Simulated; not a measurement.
The lowest calculated structure of Bi₂Te₃ and denser ones, each relaxed at zero pressure. Computed with r2SCAN (plane waves to 500 eV, PAW, scalar-relativistic).

```csv
structure,E − E(first row) (eV/atom),V (Å³/atom)
"R-3m, hR5, AFLOW prototype A2B3_hR5_166_c_ac (C33, as in Bi2Te3)",0,36.45
"P4/mmm, tP5",0.44,32.96
"R-3m, hR5",0.31,34.25
"P4/mbm, tP10",0.24,34.06
```

Estimate from H = E + PV, with the volumes held at these values, the pressure at which each denser structure becomes favourable. Which of these comes first?

The enthalpies cross at P = ΔE / (−ΔV); 1 eV/Å³ is 160.2 GPa.
- P4/mbm, tP10: 0.24 / (36.45 − 34.06) × 160.2 ≈ 16 GPa
- P4/mmm, tP5: 0.44 / (36.45 − 32.96) × 160.2 ≈ 20 GPa
- R-3m, hR5: 0.31 / (36.45 − 34.25) × 160.2 ≈ 23 GPa

First among these: P4/mbm, tP10, near 16 GPa. This leaves out the compression of both phases, so the common tangent of the full E(V) curves can lie elsewhere, the more so the higher the pressure. The first structure is layered, and r2SCAN without a dispersion correction leaves the gaps between its layers too wide. They close early under pressure, so these crossings are probably too low. Spin–orbit coupling, which is strong in Bi, is left out too.

3 runs with a doubtful electronic state, a coarser numerical grid, an end not at rest or a source that can't be used are left out. Each run could gain symmetry but not lose that of its start, so entries can be saddle points. From databases, or of a type measured for this composition: R-3m, hR5, AFLOW prototype A2B3_hR5_166_c_ac (C33, as in Bi2Te3); the others, among them the second R-3m, hR5 (Bi and Te swapped on some sites), are generated cells (placed on structure types, drawn at random or with sites swapped) that were not matched to a known phase here. Energies are at zero temperature and pressure, without zero-point motion. No spin polarisation in the result.
